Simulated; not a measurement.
Two states of MnS

```
CELL_PARAMETERS angstrom
5.27014 2.63507 2.63507
2.63507 5.27014 2.63507
2.63507 2.63507 5.27014
ATOMIC_POSITIONS crystal
Mn 0.00000 0.00000 0.00000
Mn 0.50000 0.50000 0.50000
S 0.25000 0.25000 0.25000
S 0.75000 0.75000 0.75000
```

Level: LDA, with U_eff = 2.27 eV on Mn d (all-electron-ortho-atomic projectors); 420 eV; 6×6×6 Γ-centred mesh; gaussian occupations (width 0.0126 eV); the program, fixed geometry.

State A: Mn1 up, Mn2 down (collinear spin). State B: Mn1 up, Mn2 up (collinear spin).

Q: Compare the two self-consistent states.

A: State A is lower by 44.8 meV an atom at zero smearing.

| state | free energy (meV/atom) | largest moment in a small sphere (μB) | net moment (μB/cell) | gap on mesh (eV) | pressure (GPa) | largest force (eV/Å) |
| --- | --- | --- | --- | --- | --- | --- |
| A | 0.0 | 4.32 | 0.00 | 1.66 | -8.5 | 0.00 |
| B | 44.8 | 4.44 | 10.00 | 0.04 | -6.3 | 0.00 |

Origin: a known structure type with other elements, at an estimated volume, so it need not be a known compound.

Timing: of two timed runs behind this (inputs of 4 atoms), the shorter took 22 s of wall time and the longer 26 s, on one thread of AMD EPYC 9R45 (Zen 5). The hosts were shared with other jobs. The program was a development build.
